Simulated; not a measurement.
TaAgC: competing structures

These are results of an electronic-structure code, DFT PBE, scalar-relativistic, plane waves, PAW, not measurements. All cells share a 420 eV cutoff and Γ-centred k meshes spaced at most about 0.3 Å⁻¹ (about 0.25 or finer for metals, 2π included). No spin polarisation.

Energies over the elements count from the elements' standard structures at the same level, with no fitted energy shifts.

Temperature and zero-point effects are left out. Only the structures computed here compete, so a lower one can exist. The k mesh leaves some 4 meV/atom of noise in the energy of each metallic cell. Spin–orbit coupling, which can matter for Ta, is left out. Kohn–Sham gaps at this level usually fall short of measured ones. The reference form of C is held partly by dispersion forces, which this level lacks.

Invented guesses were relaxed alike, and ends that match in structure were merged. ΔE counts from the first row. Coordination counts C atoms around Ag and Ta (those within 1.25 times the shortest such distance or 1.15 times the sum of covalent radii, 1.27 where that leaves under three; a plus sign parts nearer from farther groups; the shortest distance is added where it exceeds 1.18 times the sum of covalent radii). The ends were matched against large subsets of the Crystallography Open Database and the Materials Project, so a missing match doesn't prove that a structure is unreported.

| # | reached from | type and space group | atoms | Å³/atom | coordination | ΔE (meV/atom) | gap on mesh (eV) | in databases |
| --- | --- | --- | --- | --- | --- | --- | --- | --- |
| 1 | BaMgSi type (P4/nmm) | P4/nmm (No. 129) | 6 | 14.5 | Ta 4, Ag 1+1 | 0 | 0.00 | no match |
| 2 | a relaxed cell, shaken at random and relaxed again | Pmma (No. 51) | 6 | 14.5 | Ta 4, Ag 2 | 6 | 0.00 | no match |
| 3 | ScCuSn type (P6_3mc) | P6_3mc (No. 186) | 6 | 15.0 | Ta 3, Ag 3 | 248 | 0.23 | no match |
| 4 | random cell | P4/mmm (No. 123) | 3 | 17.4 | Ta 4, Ag 8 from 3.6 Å | 347 | 0.00 | no match |
| 5 | YGePt type (P-6m2) | P-6m2 (No. 187) | 3 | 13.5 | Ta 6, Ag 3 | 1261 | 0.00 | no match |
| 6 | random cell | P4/mmm (No. 123) | 3 | 20.5 | Ta 2, Ag 8 from 3.4 Å | 1597 | 0.00 | no match |

The lowest: Space group P4/nmm (No. 129), tetragonal, a = 4.285 Å, c = 4.728 Å. Ta is surrounded by 4 C at 2.15 Å, 4 Ta at 3.03 Å and 8 Ag at 3.11–3.27 Å; around Ag lie 1 C at 2.26 Å, 1 C at 2.47 Å, 4 Ag at 3.04 Å and 8 Ta at 3.11–3.27 Å; around C lie 4 Ta at 2.15 Å, 1 Ag at 2.26 Å and 1 Ag at 2.47 Å. Its energy over the elements is +0.05 eV/atom. It can't be a ground state, since the elements alone are lower. An observed structure of this formula, if there is one, may be missing.

```cif
data_structure
_symmetry_space_group_name_H-M 'P4/nmm:1'
_symmetry_Int_Tables_number 129
_cell_length_a 4.2854
_cell_length_b 4.2854
_cell_length_c 4.7280
_cell_angle_alpha 90.000
_cell_angle_beta 90.000
_cell_angle_gamma 90.000
_cell_volume 86.83
loop_
_atom_site_label
_atom_site_type_symbol
_atom_site_symmetry_multiplicity
_atom_site_Wyckoff_symbol
_atom_site_fract_x
_atom_site_fract_y
_atom_site_fract_z
_atom_site_occupancy
Ta1 Ta 2 b 0.50000 0.50000 0.50000 1
Ag1 Ag 2 c 0.50000 0.00000 0.97766 1
C1 C 2 c 0.50000 0.00000 0.45525 1
```

The second: Space group Pmma (No. 51), orthorhombic, a = 5.396 Å, b = 3.008 Å, c = 5.355 Å. Around Ta lie 4 C at 2.14 Å, 2 Ag at 2.95 Å, 4 Ta at 3.01–3.04 Å, 2 Ag at 3.19 Å and 4 Ag at 3.40 Å; around Ag lie 2 C at 2.51 Å, 4 Ag at 2.93–3.01 Å, 2 Ta at 2.95 Å, 2 Ta at 3.19 Å and 4 Ta at 3.40 Å; C is surrounded by 4 Ta at 2.14 Å and 2 Ag at 2.51 Å. Counting C atoms around Ag and Ta, the first has Ta 4, Ag 1+1 and the second has Ta 4, Ag 2. Shaken at random and relaxed again, row 4 falls into row 2, 0.34 eV/atom lower, so it is a saddle point or a shallow minimum. Cells without such a test can be saddle points. Some structure types and database cells were kept out of the candidates from the start, so a known form may be missing.
